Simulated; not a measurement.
**zincblende-structured PaTe**

The computed numbers are results of PBEsol, scalar-relativistic (collinear spin) in a plane-wave PAW code at 420 eV, Γ-centred 8×8×8 mesh, 0.05 eV Gaussian smearing. The datasets are the program's generated set soft_2.

```cif
data_structure
_symmetry_space_group_name_H-M 'P 1'
_symmetry_Int_Tables_number 1
_cell_length_a 4.8555
_cell_length_b 4.8555
_cell_length_c 4.8555
_cell_angle_alpha 60.000
_cell_angle_beta 60.000
_cell_angle_gamma 60.000
_cell_volume 80.95
loop_
_atom_site_label
_atom_site_type_symbol
_atom_site_fract_x
_atom_site_fract_y
_atom_site_fract_z
_atom_site_occupancy
Pa1 Pa 0.00000 0.00000 0.00000 1
Te1 Te 0.25000 0.25000 0.25000 1
```

This is a trial structure: such lanthanide and actinide compounds mostly take the rock-salt structure.

Magnetic state: ferromagnetic, site spin moments Pa 1.40 μB.

The cell above was scaled in volume, its shape and atoms being fixed by the lattice's symmetry. Energies are counted from the cell above.

| V (Å³/atom) | ΔE (meV/atom) | P (GPa) | largest moment (μB) |
| --- | --- | --- | --- |
| 38.85 | 9.6 | 2.1 | 1.32 |
| 39.66 | 2.1 | 1.0 | 1.36 |
| 40.47 | 0.0 | 0.0 | 1.41 |
| 41.28 | 2.5 | -0.9 | 1.46 |
| 42.09 | 6.2 | -1.0 | 1.72 |

(1) Can a bulk modulus be trusted from these points?

Answer:

(1) No. The site moments jump between neighbouring points, so the points belong to different magnetic states and not to one curve.

The moment grows with the volume: wider spacing narrows the bands, and exchange then polarises them more fully.

Spin–orbit coupling, which matters for such heavy elements, is left out. The run wasn't fully tested for a lower electronic state. Site moments are of spin, integrated over atomic spheres. No antiparallel order was tried. The run is a metal.

Cost: 5 of the runs behind this (inputs of 2 atoms) needed 5.4 to 29 s of wall time each (median 6.5 s), on 4 threads of Arm Neoverse V2. Launch command: `dft run input.yaml --threads 4 --pin off --max-ram 4096MiB --backend cpu --events-out ev --progress --plain --runs-dir out`. The hosts were shared, and the program was a development build.
